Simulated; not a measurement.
SiMo (CsCl type, space group No. 221), a = 3.020 Å, b = 3.020 Å, c = 3.020 Å, α = 90.00°, β = 90.00°, γ = 90.00°.

Relaxed with PBEsol.

Q: Decompose the optical modes at the zone centre into irreducible representations, and say which are infrared and Raman allowed.

A: Point group m-3m: Γ_opt = T1u. Infrared: T1u. Raman: none.

Q: Assign frequencies (DFPT, PBEsol in a plane-wave PAW code).

A: T1u 289 cm⁻¹.

Space group Pm-3m (CsCl type). A made-up cell: these elements were put on the sites of a structure type; neither database checked (COD, Materials Project) lists it. Its standing as an ambient phase is unchecked. The PBEsol relaxation kept the symmetry of its start; its stability against distortions is not shown here. No spin polarisation was allowed. As this level gives no gap, phonon frequencies hold no LO–TO term and depend on the k-mesh and smearing (Fermi–Dirac, 0.1 eV here).

Potentials: the earlier of the program's two PAW sets. The files were generated under PBE; for other functionals the program regenerates the frozen cores, and for LDA and PBEsol the local potential too.
